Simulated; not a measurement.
La (hcp (Mg type), space group No. 194) under volume change, PBEsol (plane waves, PAW), shape and atoms relaxed at each volume.

```csv
V (Å³/atom),E − E(relaxed) (meV/atom),P (GPa)
31.426,24.5,2.58
32.462,10.8,1.68
33.498,2.7,0.83
34.534,0.0,0.00
35.570,2.5,-0.78
36.606,9.9,-1.48
37.642,21.6,-2.13
```

Problem. What does a third-order Birch–Murnaghan fit give for V₀, B₀ and B′?

Solution. V₀ = 34.53 Å³/atom, B₀ = 26.3 GPa, B′ = 1.2.

Space group P6_3/mmc (hcp (Mg type)). The workflow started from an entry of the Crystallography Open Database (COD). Its sites differ from those of the usual phase in this space group: another stacking or structure type. The cell was relaxed with PBEsol under the symmetry of its start; its stability against distortions is not shown here. Spin–orbit coupling is left out wherever it is not named.

Potentials: the earlier of the program's two PAW sets. The files were generated under PBE; for other functionals the program regenerates the frozen cores, and for LDA and PBEsol the local potential too.
